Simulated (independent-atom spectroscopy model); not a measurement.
# X-ray reflectivity of NbN / Ir / Co / SrTiO₃

Model calculation of the specular X-ray reflectivity by Parratt recursion with Névot-Croce roughness and Henke factors; no beam divergence or background; θ is the grazing angle of incidence, not 2θ. Photon energy 17479.3 eV; layers from the top.

```tsv
layer	density (g/cm³)	thickness (nm)	roughness of its top (nm)
NbN	8.15	4.28	0.86
Ir	19.27	5.43	0.65
Co	8	3.17	0.83
SrTiO₃	5.12	substrate	0.27
```

```csv
θ (°),log₁₀ R
0.09,-0.01
0.13,-0.02
0.17,-0.05
0.21,-0.13
0.25,-0.41
0.29,-1.03
0.33,-1.64
0.37,-1.94
0.41,-2.20
0.45,-2.64
0.49,-3.23
0.53,-2.99
0.57,-2.82
0.61,-2.96
0.65,-3.35
0.69,-3.97
0.73,-4.79
0.77,-5.45
0.81,-4.71
0.85,-4.45
0.89,-4.58
0.93,-5.14
0.97,-7.22
1.01,-5.38
1.05,-5.13
1.09,-5.23
1.13,-5.53
1.17,-5.92
1.21,-6.02
1.25,-5.88
1.29,-5.83
1.33,-5.91
1.37,-6.11
1.41,-6.32
1.45,-6.40
1.49,-6.39
1.53,-6.43
1.57,-6.52
1.61,-6.64
1.65,-6.75
1.69,-6.82
1.73,-6.88
1.77,-6.95
1.81,-7.04
1.85,-7.13
1.89,-7.22
1.93,-7.30
1.97,-7.37
2.01,-7.46
2.05,-7.54
2.09,-7.63
2.13,-7.71
2.17,-7.79
2.21,-7.88
2.25,-7.96
2.29,-8.05
2.33,-8.13
2.37,-8.22
2.41,-8.31
2.45,-8.39
```

The reflectivity stays below one half from 0.25° on. Away from its ends the grid shows 4 minima deeper than 0.02 in log₁₀ R, and log₁₀ R is -8.4 at 2.45°. Above the critical angle this step would barely resolve the fastest fringes.
